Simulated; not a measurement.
TiO (rock salt, Fm-3m) at seven volumes, the unnamed program at the LDA level (PAW), scaled uniformly. One row is withheld.

```json
[
 {"V (Å³/atom)": "8.320", "P (GPa)": "31.59"},
 {"V (Å³/atom)": "8.594", "P (GPa)": "19.29"},
 {"V (Å³/atom)": "8.868", "P (GPa)": "?"},
 {"V (Å³/atom)": "9.143", "P (GPa)": "0.00"},
 {"V (Å³/atom)": "9.417", "P (GPa)": "-7.52"},
 {"V (Å³/atom)": "9.691", "P (GPa)": "-13.90"},
 {"V (Å³/atom)": "9.966", "P (GPa)": "-19.32"}
]
```

Q: Fit the shown pressures and predict the withheld one.

A: P = (3/2)B₀(x^(7/2) − x^(5/2))[1 + (3/4)(B′ − 4)(x − 1)] with x = (V₀/V)^(2/3). Least squares on the six rows gives V₀ = 9.143 Å³/atom, B₀ = 271 GPa, B′ = 4.45. At V = 8.868, x = 1.0206 and P = 8.86 GPa. The run itself gave 8.86 GPa.

The workflow started from an entry of the Crystallography Open Database (COD), which files this formula under 2 space groups. Whether it is the stable phase at ambient conditions was not checked. The cell was relaxed with LDA under the symmetry of its start; of distortions, only those at the zone centre were tested. No spin polarisation was allowed.

Potentials: the later of the program's two PAW sets.
